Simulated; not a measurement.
Input:

Input:
```yaml
crystal:
  lattice:
    - [3.153359988, 0.0, 0.0]
    - [-1.576679994, 2.7308898569, 0.0]
    - [0.0, 0.0, 39.0]
  periodic: [true, true, false]
  atoms:
    - { symbol: Te, position: [0.0, 0.0, 0.4173386537] }
    - { symbol: W, position: [0.6666666667, 0.3333333333, 0.4684932584] }
    - { symbol: N, position: [0.0, 0.0, 0.5] }
    - { symbol: W, position: [0.3333333333, 0.6666666667, 0.5315067416] }
    - { symbol: Te, position: [0.0, 0.0, 0.5826613463] }
kpoints:
  mp_grid: { grid: [24, 24, 1] }
hamiltonian:
  xc: r2scan
  dispersion: d4
  pseudopotentials: { kind: paw }
scf:
  occupations: { method: gaussian, width: 0.05 }
relax:
  f_tol: 0.005
  max_steps: 150
output:
  eigenvalues: true
  stress: true
  write_potential: true
  volumetric_format: []
```

Output (shortened):

```
WARN output.stress: scf.convergence.dr2_threshold = 2.5e-8 eV (the default of a walk held to its f_tol) is looser than the 5e-10 eV advised for a printed …
Pseudopotential: Te, paw, valence charge 16
Pseudopotential: W, paw, valence charge 14
Pseudopotential: N, paw, valence charge 5
Functional definition: r2SCAN
Crystal: 5 atoms, lattice volume = 335.848 Å³
Basis set: ecut = 500 eV, 8495 PW (Γ), exchange–correlation on 96×96×1152 points (64 copies of the dense FFT grid, shifted against one another)
Bands: 39, of which v1, the nominal top of the filled ones, is band 33 counted from 1 (32 counted from 0)
Symmetry: 12 space group operations
Space group: P-3m1 (ITA 164), of the structure as read, at distance tolerance 7.0e-5 Å
k-points: 61 of 576
SCF 1 converged in 7 iterations: F = -35168.216360 eV  dr2 = 3.39e-7
relax step   1: F+E_penalty+E_count = -35168.21635991 eV  Δ(F+E_penalty+E_count) = +0.000e0 eV  max|allowed force component| = 4.249e-1 eV/Å  Δτ_max = 0.0000 Å  (7 SCF iters, dr2 threshold 6.25e-7 eV, accepted)
Crystal: 5 atoms, lattice volume = 335.848 Å³
SCF 2 converged in 5 iterations: F = -35168.159287 eV  dr2 = 3.07e-6
relax step   2: F+E_penalty+E_count = -35168.15928692 eV  Δ(F+E_penalty+E_count) = +5.707e-2 eV  max|allowed force component| = 8.440e-1 eV/Å  Δτ_max = 0.1483 Å  (5 SCF iters, dr2 threshold 1.13e-5 eV, rejected (line search))
Crystal: 5 atoms, lattice volume = 335.848 Å³
SCF 3 converged in 7 iterations: F = -35168.239672 eV  dr2 = 2.93e-8
relax step   3: F+E_penalty+E_count = -35168.23967208 eV  Δ(F+E_penalty+E_count) = -2.331e-2 eV  max|allowed force component| = 1.425e-1 eV/Å  Δτ_max = 0.0524 Å  (7 SCF iters, dr2 threshold 1.00e-7 eV, accepted)
Crystal: 5 atoms, lattice volume = 335.848 Å³
SCF 4 converged in 5 iterations: F = -35168.241058 eV  dr2 = 1.18e-7
relax step   4: F+E_penalty+E_count = -35168.24105802 eV  Δ(F+E_penalty+E_count) = -1.386e-3 eV  max|allowed force component| = 5.389e-2 eV/Å  Δτ_max = 0.0071 Å  (5 SCF iters, dr2 threshold 1.27e-6 eV, accepted)
Crystal: 5 atoms, lattice volume = 335.848 Å³
SCF 5 converged in 5 iterations: F = -35168.241284 eV  dr2 = 2.48e-7
relax step   5: F+E_penalty+E_count = -35168.24128380 eV  Δ(F+E_penalty+E_count) = -2.258e-4 eV  max|allowed force component| = 3.058e-3 eV/Å  Δτ_max = 0.0046 Å  (5 SCF iters, dr2 threshold 3.27e-7 eV, accepted)
Crystal: 5 atoms, lattice volume = 335.848 Å³
SCF 6 converged in 3 iterations: F = -35168.241284 eV  dr2 = 2.00e-9
relax step   6: F+E_penalty+E_count = -35168.24128396 eV  Δ(F+E_penalty+E_count) = -1.590e-7 eV  max|allowed force component| = 3.013e-3 eV/Å  Δτ_max = 0.0000 Å  (3 SCF iters, accepted)
Crystal: 5 atoms, lattice volume = 335.848 Å³
SCF 7 converged in 2 iterations: F = -35168.241284 eV  dr2 = 2.89e-9
WARN: The output density's exchange-correlation potential varies sharply where the density is thin …
SCF converged after 2 iterations
Stability not checked: this state was not tested for a lower state beside it, because too few of the mixer's solves of this state at the end of the SCF gave a …
Free energy (F): -35168.241284 eV
Harris-Foulkes:  -35168.241284 eV  (|F-HF|=1.76e-9)
Internal energy: -35168.238866 eV  (E = F + TS)
E sigma→0 (E₀):  -35168.240075 eV
Entropy (-TS):   -0.002418 eV (-0.484 meV/atom)
Fermi energy:    -3.342381 eV
--- Per-component energies (eV) ---
  E_band       = -1989.643205
  E_kinetic    = 1404.256859
  E_local      = -308623.684410  (includes V_loc(G=0)·N_el)
  E_nonlocal   = -571.103167
  E_hartree    = 153828.995441
  E_xc         = -790.815475
  E_vxc        = -831.790246  (∫ρ·V_xc dr)
  E_paw        = -26689.475806  (= ΣΔE_a)
  E_vpaw       = -1070.876579  (= ΣTr[D̂ρ^β])
  E_aug_tail   = -0.000145  (compensation charges beyond the density's cutoff)
  E_vtau       = 45.578608  (kinetic-family band-sum trace: ∫τ·v_τ [+ j·A + Jᵃ·Aᵃ] dr)
  E_ewald      = 146275.005664
  E_disp       = -0.782077  (pairwise vdW)
  E_core_change = -0.635751  (= ΣΔE_core)
  E_smearing   = -0.002418  (= −TS)
  E_closure    =  0.000000  (closes the sum)
  Σ components = -35168.241284   (vs F -35168.241284, Δ=0.00e0)
--- Forces (eV/Å), atoms counted from 1 ---
  atom   1  Te     0.00000000     0.00000000     0.00025148
  atom   2  W      0.00000000     0.00000000     0.00294843
  atom   3  N      0.00000000     0.00000000     0.00000000
  atom   4  W      0.00000000     0.00000000    -0.00294843
  atom   5  Te     0.00000000     0.00000000    -0.00025148
  max |Σ_I F_I| component: 1.16e-18 eV/Å
--- 2D stress c σ (N/m, compression-positive) ---
        6.561236       0.000000       0.000000
        0.000000       6.561236       0.000000
        0.000000       0.000000       0.000000
  P = ½ c Tr σ = 6.5612 N/m
--- Band table (eV; the first three rows and the last of 61) ---
  k-point 0: bands = ["-80.3943", "-80.3751", "-44.3255", "-44.0295", "-43.8415", "-43.8415", "-43.8092", "-43.8092", "-42.2775", "-42.2775", "-42.2775", "-42.2775", "-42.2033", "-42.2030", "-42.1742", "-42.1742", "-42.1741", "-42.1741", "-22.0160", …
  k-point 1: bands = ["-80.3939", "-80.3748", "-44.3238", "-44.0303", "-43.8479", "-43.8437", "-43.8154", "-43.8102", "-42.2776", "-42.2775", "-42.2762", "-42.2761", "-42.2025", "-42.2022", "-42.1745", "-42.1744", "-42.1743", "-42.1741", "-21.9970", …
  k-point 2: bands = ["-80.3926", "-80.3740", "-44.3190", "-44.0327", "-43.8664", "-43.8499", "-43.8336", "-43.8132", "-42.2777", "-42.2777", "-42.2723", "-42.2722", "-42.1999", "-42.1996", "-42.1755", "-42.1752", "-42.1745", "-42.1743", "-21.9421", …
  k-point 60: bands = ["-80.3610", "-80.3610", "-44.1859", "-44.1859", "-44.1618", "-44.0503", "-44.0177", "-44.0177", "-42.2366", "-42.2366", "-42.2318", "-42.2318", "-42.1901", "-42.1901", "-42.1801", "-42.1801", "-42.1486", "-42.1482", "-21.0133", …
  ° read free of the cell's end (the report's vacuum.weakly_bound_levels)
--- Relaxed structure (6 steps of the walk, 5 accepted, 0 SCFs on fresh bases) ---
  F+E_penalty+E_count = -35168.24128396 eV   max|allowed force component| = 3.013e-3 eV/Å
  cell:  # Å, volume = 335.8477 Å³
    - [3.1533599880084338, 0.0, 0.0]
    - [-1.5766799940042169, 2.7308898568926963, 0.0]
    - [0.0, 0.0, 39.0]
  atoms:
    - { symbol: Te, position: [-3.6012878677072486e-19, -7.202575735414497e-19, 0.415975833896226] }
    - { symbol: W, position: [0.6666666666666667, 0.3333333333333333, 0.46768186437724923] }
    - { symbol: N, position: [0.0, 0.0, 0.5] }
    - { symbol: W, position: [0.3333333333333333, 0.6666666666666667, 0.5323181356227508] }
    - { symbol: Te, position: [3.6012878677072477e-19, 7.202575735414497e-19, 0.584024166103774] }
```

Cost: around 11 core-minutes (rough) on shared cores.

This run is a variant of the relaxed cell: strain -2 % along x, -2 % along y, atoms relaxed.

The layer was typed in or built on a layer type; whether it exists free-standing was not checked. The strained cell keeps its size and symmetry.

Potentials: the later of the program's two PAW sets.

The program is a plane-wave DFT code.
